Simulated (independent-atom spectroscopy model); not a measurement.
# Angle-resolved photoemission from 1.1 nm PbS on SiO₂

Calculated: angle-resolved photoelectron peak ratio of a uniform film on a substrate, with effective attenuation lengths from TPP-2M inelastic mean free paths (nominal band gaps) corrected for elastic scattering by the single-scattering albedo, Dirac-Hartree-Slater cross sections, magic-angle geometry in the dipole approximation. Angles are from the surface normal. Film PbS (7.28 g/cm³) on SiO₂ (2.2 g/cm³), photon energy 1486.7 eV, peaks Pb 4d5/2 (film) and O 1s (substrate).

Attenuation lengths: 1.85 nm for the film peak in the film, 1.69 nm for the substrate peak in the film and 2.59 nm in the substrate.

The ratio is R = R∞·[1 − exp(−d/(L_f cos θ))]/exp(−d/(L_s cos θ)), with L_f and L_s the first two lengths and R∞ = 1.330 the ratio of the bulk signals, which holds the third.

```
emission angle (°)  film/substrate ratio
                 0                  1.14
                10                  1.17
                20                  1.25
                30                  1.40
                40                  1.68
                45                  1.90
                50                  2.21
                55                  2.67
```
